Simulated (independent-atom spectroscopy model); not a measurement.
**Electron-excited X-ray lines of LiNbO₃**

Material: LiNbO₃, density 4.65 g/cm³ (nominal value). Calculated thin-foil intensities (RBEB ionisation, xraylib yields and rates) for an ideal detector. Only a fixed set of main lines is modelled (Kα, Kβ; from Sc Lℓ, Lη, Lα, Lβ1-4,6,15, Lγ1-3; from Gd Mα and Mβ, which are rough), and Siegbahn partners within 80 eV are merged at their weighted mean. Lines under 0.5 % are left out.

Conditions: 120 keV beam, spectrum up to 10 keV.

Peaks as energy (keV) (assignment, relative intensity): 0.525 (O Kα1,2, 100.0), 1.902 (Nb Lℓ, 2.6), 1.996 (Nb Lη, 0.76), 2.166 (Nb Lα1,2, 68.2), 2.257 (Nb Lβ1, 24.5), 2.329 (Nb Lβ3,4, 5.5), 2.367 (Nb Lβ2,15, 1.7), 2.462 (Nb Lγ1, 0.60), 2.664 (Nb Lγ2,3, 0.83).

Q: How do the shares of the listed intensity compare with the atomic fractions?

A: Nb: 51.1 % of the intensity, 20.0 % of the atoms; O: 48.9 % of the intensity, 60.0 % of the atoms. Ionisation cross sections and fluorescence yields differ from line to line. No peak is listed for Li (not excited, outside the range or under the cut).
